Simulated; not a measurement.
# Varying the input for SrTiO₃

All trials start from this input:

```yaml
crystal:
  lattice:
    - [3.91270131, 0.0, 0.0]
    - [0.0, 3.91270131, 0.0]
    - [0.0, 0.0, 3.91270131]
  atoms:
    - { symbol: Sr, position: [0.0, 0.0, 0.0] }
    - { symbol: Ti, position: [0.5, 0.5, 0.5], spin: 1.0 }
    - { symbol: O, position: [0.5, 0.0, 0.5] }
    - { symbol: O, position: [0.5, 0.5, 0.0] }
    - { symbol: O, position: [0.0, 0.5, 0.5] }
basis:
  ecutwfc: 420
kpoints:
  mp_grid: { grid: [4, 4, 4] }
hamiltonian:
  xc: pbe
scf:
  occupations: { method: gaussian, width: 0.1 }
  lower_state_search: "off"
output:
  forces: true
  stress: true
  eigenvalues: true
  populations: true
magnetization:
  spin_polarized: true
```

Command:

```bash
dft run input.yaml --threads 1 --pin off --max-ram 1331MiB --backend cpu --events-out ev --progress --plain --runs-dir out
```

The run converges in 14 SCF iterations on 10 irreducible k-points: pressure 3.27 GPa, gap on the sampled k-points 1.86 eV, cell moment 0.00 μB. It warns that the starting moments were lost.

The inputs are trials, many of them unsound on purpose. Their numbers show the effect of the settings and aren't properties of the material. Each trial's input is given as a difference from the reference's; energies are extrapolated to zero smearing where there is one, and pressure is positive in compression.

Problem. Trial 1:

```diff
 crystal:
   atoms:
-    - { symbol: Ti, position: [0.5, 0.5, 0.5], spin: 1.0 }
+    - { symbol: Ti, position: [0.5, 0.5, 0.5] }
 basis:
-  ecutwfc: 420
+  ecutwfc: "11 Ha"
+  precision: f64
 kpoints:
-  mp_grid: { grid: [4, 4, 4] }
+  mp_grid: { grid: [2, 2, 2], shift: [0.25, 0.25, 0.25] }
+  band_path: { path: [[0, 0, 0], [0.5, 0, 0], [0.5, 0.5, 0.5]], npoints: 4 }
 hamiltonian:
-  xc: pbe
+  xc: pbesol
+  hubbard:
+    sites: [{ species: Ti, l: d, u_eff: 3.8 }]
+    projectors: ortho-atomic
 scf:
-  lower_state_search: "off"
 output:
-  populations: true
-magnetization:
-  spin_polarized: true
```

What does the program give?

Solution. The run converges in 8 SCF iterations on 4 irreducible k-points: pressure -3.35 GPa, gap on the sampled k-points 2.90 eV. It warns that the cutoff lies under the recommended one, 420 eV for these potentials; that the mesh lowers the symmetry. Under a U the state reached may not be the lowest.

Problem. Trial 2:

```diff
 crystal:
   atoms:
-    - { symbol: Ti, position: [0.5, 0.5, 0.5], spin: 1.0 }
+    - { symbol: Ti, position: [0.5, 0.5, 0.5] }
 hamiltonian:
-  xc: pbe
+  xc: lda
 scf:
-  lower_state_search: "off"
 output:
-  populations: true
-magnetization:
-  spin_polarized: true
```

What does the program give?

Solution. The run converges in 6 SCF iterations on 10 irreducible k-points: pressure -8.22 GPa, gap on the sampled k-points 1.75 eV.

Problem. Trial 3 (volume scaled):

```diff
 crystal:
   lattice:
-    - [3.91270131, 0.0, 0.0]
-    - [0.0, 3.91270131, 0.0]
-    - [0.0, 0.0, 3.91270131]
+    - [4.0992962872, 0.0, 0.0]
+    - [0.0, 4.0992962872, 0.0]
+    - [0.0, 0.0, 4.0992962872]
   atoms:
-    - { symbol: Ti, position: [0.5, 0.5, 0.5], spin: 1.0 }
+    - { symbol: Ti, position: [0.5, 0.5, 0.5], spin: 0.1 }
 basis:
-  ecutwfc: 420
+  ecutwfc: "29 Ry"
 kpoints:
-  mp_grid: { grid: [4, 4, 4] }
+  mp_grid: { grid: [2, 2, 3] }
 scf:
+  n_extra_bands: 1
```

What happens?

Solution. The run converges in 15 SCF iterations on 6 irreducible k-points: energy 174 meV per atom above the reference, pressure -14.94 GPa, gap on the sampled k-points 1.32 eV, cell moment 0.00 μB. It warns that the cutoff lies under the recommended one, 420 eV for these potentials; that the bands leave little room for a larger moment; that the starting moments were lost; that the mesh lowers the symmetry.

Problem. Trial 4:

```diff
 crystal:
   atoms:
-    - { symbol: Ti, position: [0.5, 0.5, 0.5], spin: 1.0 }
+    - { symbol: Ti, position: [0.5, 0.5, 0.5] }
 scf:
-  lower_state_search: "off"
+  max_iter: 15
+  convergence: { dr2_threshold: "1e-21 eV" }
 output:
-  populations: true
-magnetization:
-  spin_polarized: true
```

What does the program give?

Solution. The run stops unconverged after 15 SCF iterations:

```text
Error: did not converge after 15 iterations: dr2 = 1.61e-20 (threshold 1.00e-21), under the density mixer `msr1`, which `scf.mixing.algorithm: auto` chose by the deck's other keys (type `scf.mixing.algorithm: msr1` to keep it); raise `scf.max_iter`, which need not help a stalled SCF …
```

Problem. Trial 5:

```diff
 crystal:
   atoms:
-    - { symbol: Ti, position: [0.5, 0.5, 0.5], spin: 1.0 }
+    - { symbol: Ti, position: [0.5, 0.5, 0.5] }
 hamiltonian:
+  dispersion: rvv10
 scf:
-  lower_state_search: "off"
+  max_iter: 97
 output:
-  populations: true
-magnetization:
-  spin_polarized: true
```

How does this run end?

Solution. The program refuses the input:

```text
Error: inconsistent input (hamiltonian.dispersion, hamiltonian.xc): `dispersion: rvv10` has no transferable b for PBE exchange — Sabatini et al. (2013) fitted b=6.3 to rPW86, and the PBE refits of Peng & Perdew (2017) are task-dependent (b=6.6 S22 / b=10.0 layered). Use `xc: {exchange: rpw86 …
```

Problem. Trial 6:

```diff
 crystal:
   atoms:
-    - { symbol: Ti, position: [0.5, 0.5, 0.5], spin: 1.0 }
+    - { symbol: Ti, position: [0.5, 0.5, 0.5] }
 basis:
+  ecutrho_ratio: 2
 hamiltonian:
-  xc: pbe
+  xc: pbesol
 scf:
-  lower_state_search: "off"
+  convergence: { dr2_threshold: "1e-12 eV" }
+  max_iter: 66
 output:
-  populations: true
-magnetization:
-  spin_polarized: true
```

What happens?

Solution. The run converges in 9 SCF iterations on 10 irreducible k-points: pressure -2.56 GPa, gap on the sampled k-points 1.80 eV. It warns that the density cutoff lies under the recommended one.

Problem. Trial 7:

```diff
 crystal:
   atoms:
-    - { symbol: Ti, position: [0.5, 0.5, 0.5], spin: 1.0 }
+    - { symbol: Ti, position: [0.5, 0.5, 0.5] }
 basis:
+  ecutrho_ratio: 5
 kpoints:
-  mp_grid: { grid: [4, 4, 4] }
+  mp_grid: { kspacing: 1.4 }
 hamiltonian:
+  dispersion: d3bjatm
 scf:
-  lower_state_search: "off"
 output:
-  populations: true
-magnetization:
-  spin_polarized: true
```

What does the program give?

Solution. The run converges in 7 SCF iterations on 4 irreducible k-points: pressure 2.44 GPa, gap on the sampled k-points 1.49 eV.

Problem. Trial 8:

```diff
 crystal:
   atoms:
-    - { symbol: Ti, position: [0.5, 0.5, 0.5], spin: 1.0 }
+    - { symbol: Ti, position: [0.5, 0.5, 0.5] }
 basis:
-  ecutwfc: 420
+  ecutwfc: 610
 kpoints:
-  mp_grid: { grid: [4, 4, 4] }
+  mp_grid: { grid: [1, 2, 2] }
 scf:
-  occupations: { method: gaussian, width: 0.1 }
+  occupations: { method: tetrahedron_uncorrected }
+  n_extra_bands: 12
+  mixing: { beta: 0.97, q_tf: 0.31 }
+  initial_density: { chi_scale: 0, normalization: atom }
+  max_iter: 97
 output:
-  populations: true
-magnetization:
-  spin_polarized: true
```

What happens?

Solution. The run converges in 22 SCF iterations on 3 irreducible k-points: energy 892 meV per atom above the reference, pressure 13.57 GPa, gap on the sampled k-points 0.39 eV. It warns that the printed bands weren't solved further after the SCF; that the mesh lowers the symmetry.

Timing: 8 of the runs behind this (inputs of 5 atoms; 1 unconverged or failed) lasted 2.5 to 7.9 s of wall time each (median 3.4 s), on one thread (processor not recorded). Among them: LDA single point, 2.5 s; PBEsol+U single point, 2.6 s; PBE+D3(BJ)+ATM single point, 2.9 s; PBEsol single point, 3.5 s; PBE single point (3 runs), 3.8 to 7.9 s each. The times give a sense of scale, and aren't a controlled comparison. The program was a development build.
